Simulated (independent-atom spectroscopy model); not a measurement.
## Ion backscattering of LiFe₂P₂O₈

Material: LiFe₂P₂O₈, density 3.63 g/cm³ (from a DFT-relaxed cell). Calculated for a thin film: kinematic factor at the mean atomic weight, Rutherford cross section in the laboratory frame with L'Ecuyer screening, area = atoms × cross section. Energy loss, isotope splitting and nuclear resonances are left out, resolution is ideal, and atoms about as light as the ion give no peak.

Conditions: 2 MeV ⁴He ions, scattering angle 120°.

```csv
energy (keV),assignment,relative intensity,kinematic factor,cross section (b/sr)
269,Li,0.42,0.1344,0.0128
927,O,35.5,0.4635,0.137
1354,P,32.9,0.6770,0.508
1612,Fe,100.0,0.8062,1.54
```

Q: How do the shares of the listed intensity compare with the atomic fractions?

A: Fe: 59.2 % of the intensity, 15.4 % of the atoms; O: 21.0 % of the intensity, 61.5 % of the atoms; P: 19.5 % of the intensity, 15.4 % of the atoms; Li: 0.2 % of the intensity, 7.7 % of the atoms. The Rutherford cross section grows roughly as Z².
